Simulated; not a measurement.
The relaxed structure here is a generated cell of Si2W: the first start was made by placing the elements on the sites of a structure type, and the end was not matched to a known phase here, so it may be hypothetical. Known forms of Si2W include space group No. 139.

A relaxed structure of Si$_{2}$W. Calculation: r2SCAN (plane waves to 500 eV, PAW, scalar-relativistic).

```
CELL_PARAMETERS angstrom
      0.00000     2.92740     2.92740
      2.92740     0.00000     2.92740
      2.92740     2.92740     0.00000
ATOMIC_POSITIONS crystal
  W  0.00000 0.00000 0.00000
  Si 0.25000 0.25000 0.25000
  Si 0.75000 0.75000 0.75000
```

### Question
Find the space group and the Wyckoff positions (tolerance 0.01 Å).

### Answer
Space group Fm-3m (No. 225); a = b = c = 5.8548 Å, α = β = γ = 90.00°

| atom | site | symmetry | x | y | z |
|---|---|---|---|---|---|
| W | 4a | m-3m | 0.0000 | 0.0000 | 0.0000 |
| Si | 8c | -43m | 0.2500 | 0.2500 | 0.2500 |

This is the AFLOW prototype AB2_cF12_225_a_c (C1, as in CaF2).

### Question
Give the shortest distances between elements (the closest pairs, up to four, under 3.6 Å).

### Answer
Si–W 2.54 Å; Si–Si 2.93 Å.

The volume per atom comes out as 16.72 Å³ and the band gap is no gap (metallic). The density of states at the Fermi level is about 0.63 states/eV/atom (0.05 eV Fermi–Dirac broadening, 14×14×14 k-mesh).

No spin polarisation in the result.

The run could not lose the symmetry of its start, so the end can be a saddle point.

All atoms sit on sites fixed by symmetry, so only the cell could relax.
